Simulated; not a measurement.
TlCl:
```
TlCl
1.0
    3.83042     0.00000     0.00000
    0.00000     3.83042     0.00000
    0.00000     0.00000     3.83042
Tl Cl
1 1
Direct
  0.00000   0.00000   0.00000
  0.50000   0.50000   0.50000
```

Cartesian axes are those of the cell as given.

Q: Give the high-frequency dielectric tensor and the Born effective charge tensors of the independent atoms from DFPT, r²SCAN+D4 in a plane-wave PAW code.

A: 
ε∞:
```
4.97  0.00  0.00
0.00  4.97  0.00
0.00  0.00  4.97
```
Z* of atom 1 (Tl), rows: field, columns: displacement, in e:
```
2.03  0.00  0.00
0.00  2.03  0.00
0.00  0.00  2.03
```
Z* of atom 2 (Cl), rows: field, columns: displacement, in e:
```
-2.03   0.00   0.00
 0.00  -2.03   0.00
 0.00   0.00  -2.03
```

Static charges for comparison (Bader): Tl1 +0.73, Cl2 -0.73 e. Born charges measure polarisation by displacement and can exceed these by far.

Space group Pm-3m (CsCl type). The cell was relaxed with r²SCAN+D4 under the symmetry of its start; phonons on a q-mesh show no instability. Spin–orbit coupling is left out wherever it is not named.

Potentials: the later of the program's two PAW sets.
